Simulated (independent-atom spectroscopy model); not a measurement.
Calculated: specular X-ray reflectivity by Parratt recursion with Névot-Croce roughness and Henke factors; no beam divergence or background; θ is the grazing angle of incidence, not 2θ. Photon energy 6930.3 eV (λ = 1.7890 Å).

Question: A film of WS₂ lies on GaN (density 6.15 g/cm³, roughness 0.55 nm). What thickness, density and surface roughness give this curve?

```csv
θ (°),log₁₀ R
0.09,-0.02
0.13,-0.03
0.17,-0.03
0.21,-0.04
0.25,-0.06
0.29,-0.07
0.33,-0.10
0.37,-0.15
0.41,-0.33
0.45,-0.82
0.49,-1.04
0.53,-1.39
0.57,-1.51
0.61,-1.68
0.65,-1.94
0.69,-2.00
0.73,-2.09
0.77,-2.33
0.81,-2.43
0.85,-2.45
0.89,-2.61
0.93,-2.81
0.97,-2.82
1.01,-2.85
1.05,-3.04
1.09,-3.19
1.13,-3.16
1.17,-3.22
1.21,-3.42
1.25,-3.53
1.29,-3.49
1.33,-3.57
1.37,-3.77
1.41,-3.86
1.45,-3.81
1.49,-3.89
1.53,-4.10
1.57,-4.17
1.61,-4.12
1.65,-4.21
1.69,-4.42
1.73,-4.48
1.77,-4.42
1.81,-4.52
1.85,-4.74
1.89,-4.79
1.93,-4.73
1.97,-4.82
2.01,-5.05
2.05,-5.11
2.09,-5.03
2.13,-5.12
2.17,-5.36
2.21,-5.42
2.25,-5.34
2.29,-5.42
2.33,-5.67
2.37,-5.75
2.41,-5.66
2.45,-5.73
```

Answer: The curve was made with thickness 31.2 nm, density 7.21 g/cm³ and roughness 0.63 nm. In a fit the fringe spacing fixes the thickness, the fringe contrast, and the critical angle where the film's is the higher one, the density, and the decay at high angle the roughness. Three successive clear minima on this grid, from 2.05° to 2.37°, give λ/(2Δsin θ) ≈ 32 nm without a refraction correction.
